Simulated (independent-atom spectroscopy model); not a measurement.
## Tb₆IrI₁₀: ion backscattering

Material: Tb₆IrI₁₀, density 6.142 g/cm³ (from a DFT-relaxed cell). Calculated for a thin film: kinematic factor at the mean atomic weight, Rutherford cross section in the laboratory frame with L'Ecuyer screening, area = atoms × cross section. Energy loss, isotope splitting and nuclear resonances are left out, resolution is ideal, and atoms about as light as the ion give no peak.

Input settings:

```yaml
task: "rbs"
elements: ["Tb", "Ir", "I"]
counts: [6, 1, 10]
density: 6.142   # g/cm^3
ion: "He"
ion_energy: 2.0   # MeV
scattering_angle: 170   # deg
```

Conditions: 2 MeV ⁴He ions, scattering angle 170°.

```csv
energy (keV),assignment,relative intensity,kinematic factor,cross section (b/sr)
1765,I,100.0,0.8823,3.65
1810,Tb,90.0,0.9048,5.48
1841,Ir,21.0,0.9207,7.67
```
